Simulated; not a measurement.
SbPd (CsCl type, Pm-3m) under volume change, the unnamed program at the PBEsol level (PAW), scaled uniformly.

```json
[
 {"V (Å³/atom)": "17.218", "E − E(relaxed) (meV/atom)": "72.5", "P (GPa)": "15.13"},
 {"V (Å³/atom)": "17.785", "E − E(relaxed) (meV/atom)": "30.1", "P (GPa)": "9.06"},
 {"V (Å³/atom)": "18.353", "E − E(relaxed) (meV/atom)": "7.0", "P (GPa)": "4.10"},
 {"V (Å³/atom)": "18.920", "E − E(relaxed) (meV/atom)": "0.0", "P (GPa)": "0.00"},
 {"V (Å³/atom)": "19.488", "E − E(relaxed) (meV/atom)": "?", "P (GPa)": "?"},
 {"V (Å³/atom)": "20.056", "E − E(relaxed) (meV/atom)": "?", "P (GPa)": "?"},
 {"V (Å³/atom)": "20.623", "E − E(relaxed) (meV/atom)": "50.2", "P (GPa)": "-8.73"}
]
```

**Question.** Some entries are withheld; supply them.

**Answer.** 
- 19.488, E − E(relaxed) (meV/atom): 6.2
- 19.488, P (GPa): -3.40
- 20.056, E − E(relaxed) (meV/atom): 23.5
- 20.056, P (GPa): -6.27

**Question.** What does a third-order Birch–Murnaghan fit give for V₀, B₀ and B′?

**Answer.** V₀ = 18.92 Å³/atom, B₀ = 126 GPa, B′ = 5.1.

A made-up cell: these elements were put on the sites of a structure type; neither database checked (COD, Materials Project) lists it. COD files the formula under space group No. 194. Its standing as an ambient phase is unchecked. The PBEsol relaxation kept the symmetry of its start; whether a distortion lowers the energy is not shown. No spin polarisation was allowed. Scalar-relativistic: spin–orbit coupling is off unless named, which matters more the heavier the elements.

Potentials: the earlier of the program's two PAW sets. The files were generated under PBE; for other functionals the program regenerates the frozen cores, and for LDA and PBEsol the local potential too.
